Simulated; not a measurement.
## PaRh3 (AuCu3-type structure)

**What was measured.** A cell as deposited of cubic PaRh3 (space group Pm-3m), temperature not stated, from the Crystallography Open Database (1973), has a = 4.037 Å and 16.45 Å³/atom.

Method: r²SCAN, scalar-relativistic; collinear spin; PAW, 500 eV, Γ-centred 8×8×8 mesh, 0.05 eV Gaussian smearing; PAW files: the program's generated set soft_2.

```cif
data_structure
_symmetry_space_group_name_H-M 'Pm-3m'
_symmetry_Int_Tables_number 221
_cell_length_a 4.0265
_cell_length_b 4.0265
_cell_length_c 4.0265
_cell_angle_alpha 90.000
_cell_angle_beta 90.000
_cell_angle_gamma 90.000
_cell_volume 65.28
loop_
_atom_site_label
_atom_site_type_symbol
_atom_site_symmetry_multiplicity
_atom_site_Wyckoff_symbol
_atom_site_fract_x
_atom_site_fract_y
_atom_site_fract_z
_atom_site_occupancy
Pa1 Pa 1 a 0.00000 0.00000 0.00000 1
Rh1 Rh 3 c 0.00000 0.50000 0.50000 1
```

The start was a prototype's sites filled with these elements; the Crystallography Open Database holds the compound in this structure.


The cell above was scaled in volume, its shape and atoms being fixed by the lattice's symmetry. Energies are counted from the cell above.

Cell and atoms are those of this level's equilibrium.

```tsv
V (Å³/atom)	ΔE (meV/atom)	P (GPa)	largest moment (μB)
15.67	20.1	10.2	0.01
15.99	4.8	4.8	0.03
16.32	0.0	0.0	0.04
16.65	4.5	-4.3	0.05
16.97	17.2	-8.1	0.06
17.46	49.7	-13.0	0.09
```

Q: What do the points give for the equilibrium volume, the bulk modulus and its pressure derivative (third-order Birch–Murnaghan)?

A: V0 = 16.32 Å³/atom, B0 = 227 GPa, B0′ = 4.9.

B0·V0 = 227.3 GPa × 16.32 Å³ = 23.15 eV/atom sets the scale: near the minimum ΔE ≈ ½ B0 V0 x², with x = V/V0 − 1, and a pressure of 2.3 GPa squeezes the volume by about 1 %. At the ends of the curve: x = −4.0 % predicts 18.5 meV/atom and the run gives 20.1; x = +7.0 % predicts 56.7 meV/atom and the run gives 49.7. The lopsidedness is anharmonic: atoms resist being pushed together more than being pulled apart.

**Against experiment.** r²SCAN gives 4.026 Å and 16.32 Å³/atom, −0.8 % in volume (−0.3 % in length) from the database's cell. The static lattice lacks zero-point motion and thermal expansion, roughly 0.3 to 0.8 % in volume at 300 K (room temperature assumed) by Grüneisen's rule, γ·3k_BT/(B0·V0) with γ of 1 to 2.5; that covers some of the miss, perhaps all.

Scalar-relativistic only: spin–orbit splittings of the heavy atoms' levels are missing. The run wasn't fully tested for a lower electronic state. The run is a metal.

Time and hardware: 6 of the runs behind this (inputs of 4 atoms) took 20 to 46 s of wall time each (median 22 s), on 4 threads of Arm Neoverse V2. Launch command: `dft run input.yaml --threads 4 --pin off --max-ram 8192MiB --backend cpu --events-out ev --progress --plain --runs-dir out`. The hosts were shared, so the times are rough. The program was a development build.
